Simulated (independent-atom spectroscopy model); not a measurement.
**X-ray reflectivity of HfO₂ / Si**

Model calculation of the specular X-ray reflectivity by Parratt recursion with Névot-Croce roughness and Henke factors; no beam divergence or background; θ is the grazing angle of incidence, not 2θ. Photon energy 6930.3 eV; layers from the top.

```
layer  density (g/cm³)  thickness (nm)  roughness of its top (nm)
 HfO₂             8.68            3.16                       0.32
   Si             2.33       substrate                       0.67
```

```
θ (°)  log₁₀ R
  0.1    -0.02
 0.15    -0.03
  0.2    -0.05
 0.25    -0.09
  0.3    -0.44
 0.35    -0.64
  0.4    -0.79
 0.45    -0.93
  0.5    -1.06
 0.55    -1.18
  0.6    -1.30
 0.65    -1.42
  0.7    -1.53
 0.75    -1.64
  0.8    -1.76
 0.85    -1.87
  0.9    -1.99
 0.95    -2.11
    1    -2.23
 1.05    -2.36
  1.1    -2.49
 1.15    -2.62
  1.2    -2.76
 1.25    -2.91
  1.3    -3.05
 1.35    -3.21
  1.4    -3.36
 1.45    -3.51
  1.5    -3.66
 1.55    -3.79
  1.6    -3.90
 1.65    -3.98
  1.7    -4.03
 1.75    -4.06
  1.8    -4.08
 1.85    -4.09
  1.9    -4.09
 1.95    -4.10
    2    -4.11
 2.05    -4.13
  2.1    -4.15
 2.15    -4.18
  2.2    -4.21
 2.25    -4.25
  2.3    -4.29
 2.35    -4.34
  2.4    -4.39
 2.45    -4.44
  2.5    -4.50
 2.55    -4.56
```

The reflectivity stays below one half from 0.3° on. Away from its ends the grid shows no minima deeper than 0.02 in log₁₀ R, and log₁₀ R is -4.6 at 2.55°.
